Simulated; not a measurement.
Phonons of a relaxed structure of Al2Cu by density-functional perturbation theory (low response-accuracy setting, no LO–TO term) at Γ and zone-boundary points with q components 0 or ½ of the primitive reciprocal vectors. Calculation: PBE (plane waves to 420 eV, PAW, scalar-relativistic). Γ-centred k-mesh 16×16×16, Fermi–Dirac smearing 0.05 eV. The values are rounded to 5 cm⁻¹; in metals and narrow-gap cells they move by 10 % and more with mesh and smearing.

```xyz
3
Lattice="-1.7199 1.7199 3.8450 1.7199 -1.7199 3.8450 1.7199 1.7199 -3.8450" Properties=species:S:1:pos:R:3 pbc="T T T"
Cu     0.0000     0.0000     0.0000
Al     0.0000     0.0000     2.5707
Al     0.0000     0.0000     5.1193
```

Space group I4/mmm (No. 139).

```json
[
 {"q": "Γ", "wavenumbers (cm⁻¹; i marks imaginary)": "0 (×3), 140 (×2), 220, 250 (×2), 410"},
 {"q": "N (½, 0, 0)", "wavenumbers (cm⁻¹; i marks imaginary)": "75 (×2), 140 (×2), 180, 185, 190, 285, 390"},
 {"q": "X (½, ½, 0)", "wavenumbers (cm⁻¹; i marks imaginary)": "40i, 30i, 85, 120, 135, 250 (×2), 275, 390"},
 {"q": "M (½, ½, ½)", "wavenumbers (cm⁻¹; i marks imaginary)": "90 (×2), 95 (×2), 140, 260 (×2), 275, 365"}
]
```

It is dynamically unstable: imaginary modes at X (½, ½, 0) (40i cm⁻¹).

Following the mode at X (½, ½, 0): The pattern moves Cu by 0.00, Al by 1.00 (largest amplitude of each element, relative to the largest of all) and lowers the symmetry to Cmce (No. 64) in a cell of 6 atoms. On relaxation it does not go back: it reaches Cmce (No. 64), 0.02 eV/atom below the parent; volume +3.1 %.

```cif
data_Al8Cu4
_chemical_formula_sum 'Cu4 Al8'
_space_group_name_H-M_alt 'Cmce'
_space_group_IT_number 64
_space_group_name_Hall '-C 2ac 2'
_cell_length_a 4.44078
_cell_length_b 7.35224
_cell_length_c 5.74612
_cell_angle_alpha 90.000
_cell_angle_beta 90.000
_cell_angle_gamma 90.000
loop_
_space_group_symop_operation_xyz
  'x, y, z'
  '-x, -y, -z'
  '-x+1/2, -y, z+1/2'
  'x+1/2, y, -z+1/2'
  'x, -y, -z'
  '-x, y, z'
  '-x+1/2, y, -z+1/2'
  'x+1/2, -y, z+1/2'
  'x+1/2, y+1/2, z'
  '-x+1/2, -y+1/2, -z'
  '-x, -y+1/2, z+1/2'
  'x, y+1/2, -z+1/2'
  'x+1/2, -y+1/2, -z'
  '-x+1/2, y+1/2, z'
  '-x, y+1/2, -z+1/2'
  'x, -y+1/2, z+1/2'
loop_
_atom_site_label
_atom_site_type_symbol
_atom_site_symmetry_multiplicity
_atom_site_Wyckoff_symbol
_atom_site_fract_x
_atom_site_fract_y
_atom_site_fract_z
_atom_site_occupancy
Cu1 Cu 4 a 0.00000 0.00000 0.00000 1
Al1 Al 8 f 0.00000 0.16550 0.40509 1
```
(The calculation used a cell of 6 atoms; values per cell refer to that cell.)

No spin polarisation in the result.

The first start was generated by placing the elements on the sites of a structure type. Materials Project lists a structure of Al2Cu in the same space group, I4/mmm (No. 139); the sites were not compared with it, nor with measured phases. Known forms of Al2Cu include space group No. 140.
